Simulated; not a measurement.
An ordered 4-atom cell of MgCdS2 on the wurtzite lattice (P3m1), relaxed with r2SCAN: 10 runs in a PAW code, each a construction of maximally localised Wannier functions. Space group P3m1 (No. 156), trigonal; a = 4.093 Å, c = 6.626 Å in the conventional setting, 24.04 Å³ an atom. Mg is surrounded by 4 S at 2.45–2.47 Å; Cd is surrounded by 4 S at 2.53–2.55 Å; S is surrounded by 1 Mg at 2.45 Å and 3 Cd at 2.53 Å; S is surrounded by 3 Mg at 2.47 Å and 1 Cd at 2.55 Å. Note: simulated data, non-magnetic, for a generated structure that need not be the stable one.

```
CELL_PARAMETERS angstrom
4.09336 0.00000 0.00000
-2.04668 3.54495 0.00000
0.00000 0.00000 6.62611
ATOMIC_POSITIONS crystal
Mg 0.33333 0.66667 0.99568
Cd 0.66667 0.33333 0.50190
S 0.33333 0.66667 0.36607
S 0.66667 0.33333 0.88635
```

Windows count from the top of the filled bands; a dash means that no such window was set (without an outer window there is no disentanglement).

```
functional  SCF mesh  trial orbitals  functions   mesh  window (eV)  frozen (eV)  Ω total (Å²)  Ω invariant (Å²)  largest spread (Å²)  least projectability  interpolation miss of the model's filled bands (eV, to the nearest computed level)
       PBE     6×6×4        S s, S p          8  6×6×4            –            –         13.76             12.71                 1.91                  0.81                                                                               0.033
       PBE     6×6×4        S s, S p          8  6×6×2            –            –         13.31             12.19                 1.87                  0.81                                                                               0.119
       PBE     6×6×4             S p          6  6×6×4            –            –         13.81             13.64                 2.48                  0.81                                                                               0.031
       PBE     6×6×4       Cd d, S p         11  6×6×4            –            –         15.61             15.16                 2.13                  0.83                                                                               0.036
       PBE     6×6×4            Cd d          5  6×6×4            –            –          4.97              4.92                 1.21                  0.85                                                                               0.003
    r2SCAN     6×6×4        S s, S p          8  6×6×4            –            –         13.43             12.34                 1.86                  0.82                                                                               0.023
    r2SCAN     6×6×4       Cd d, S p         11  6×6×4            –            –         15.23             14.82                 2.07                  0.85                                                                               0.026
    r2SCAN     6×6×4             S p          6  6×6×4            –            –         13.44             13.29                 2.41                  0.83                                                                               0.021
     HSE06     6×6×4        S s, S p          8  6×6×4            –            –         13.14             12.07                 1.80                  0.83                                                                                   –
     HSE06     6×6×4             S p          6  6×6×4            –            –         13.10             12.96                 2.33                  0.84                                                                                   –
```

A dash in the last column means that the miss wasn't evaluated.

For S s, S p with PBE the spread goes 13.31 Å² (6×6×2), 13.76 Å² (6×6×4): finite differences on a coarse mesh understate it.

Spin-orbit coupling is left out.

Cost: 10 timed runs behind this (inputs of 4 atoms) needed 4.9 s to 3.9 min of wall time each (median 8.6 s), on 4 threads of Arm Neoverse V1. Launch command: `dft run input.yaml --threads 4 --pin off --max-ram 3686MiB --backend cpu --events-out ev --progress --plain --runs-dir out`. The hosts were shared, and the program was a development build.
